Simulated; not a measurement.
With plane-wave PAW PBEsol, TiO2 in the orthorhombic phase (Pbca; Ti on 8c, O on 8c, O on 8c) relaxes to a = 5.119 Å, b = 9.170 Å, c = 5.440 Å. O on 8c has 3 nearest neighbours from 1.91 Å (trigonal planar). Its formation energy from the elements is -3.08 eV/atom, with no fitted shifts.

The Kohn–Sham gap is 2.35 eV (direct). The valence maximum lies at Γ and the conduction minimum at Γ. The screened hybrid HSE06 puts the gap at 3.88 eV. The electron mass is 0.57, 5.1, 11 mₑ (principal values). The hole mass is 1.4, 1.4, 1.6 mₑ (principal values).

The bulk modulus is 196 GPa. The elastic constants imply a Debye temperature near 687 K.

Symmetry was held in the PBEsol relaxation. No spin polarisation was allowed. The references are the lowest solids computed at this level, not always the standard phases (solids in place of the gases).

Potentials: the earlier of the program's two PAW sets. The files were generated under PBE; for other functionals the program regenerates the frozen cores, and for LDA and PBEsol the local potential too.
